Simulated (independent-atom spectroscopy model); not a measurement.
# X-ray reflectivity of NiO / Nb₂O₅ / TiN / B₄C / Si

Model calculation of the specular X-ray reflectivity by Parratt recursion with Névot-Croce roughness and Henke factors; no beam divergence or background; θ is the grazing angle of incidence, not 2θ. Photon energy 10000 eV; layers from the top.

```tsv
layer	density (g/cm³)	thickness (nm)	roughness of its top (nm)
NiO	5.89	29.6	0.31
Nb₂O₅	3.93	20.7	0.97
TiN	5	5.22	0.34
B₄C	2.23	28.6	0.22
Si	2.33	substrate	0.75
```

(θ (°), log₁₀ R): (0.060, -0.02), (0.070, -0.02), (0.080, -0.02), (0.090, -0.02), (0.100, -0.03), (0.110, -0.03), (0.120, -0.03), (0.130, -0.04), (0.140, -0.04), (0.150, -0.05), (0.160, -0.05), (0.170, -0.06), (0.180, -0.06), (0.190, -0.07), (0.200, -0.08), (0.210, -0.08), (0.220, -0.09), (0.230, -0.11), (0.240, -0.13), (0.250, -0.15), (0.260, -0.19), (0.270, -0.26), (0.280, -0.40), (0.290, -0.61), (0.300, -0.77), (0.310, -0.99), (0.320, -1.00), (0.330, -0.86), (0.340, -0.91), (0.350, -1.24), (0.360, -1.90), (0.370, -1.55), (0.380, -1.29), (0.390, -1.34), (0.400, -1.60), (0.410, -1.80), (0.420, -1.64), (0.430, -1.52), (0.440, -1.61), (0.450, -1.99), (0.460, -2.80), (0.470, -2.15), (0.480, -1.76), (0.490, -1.68), (0.500, -1.83), (0.510, -2.15), (0.520, -2.45), (0.530, -2.33), (0.540, -2.15), (0.550, -2.16)

The reflectivity stays below one half from 0.28° on. Away from its ends the grid shows 5 minima deeper than 0.02 in log₁₀ R, and log₁₀ R is -2.2 at 0.55°.
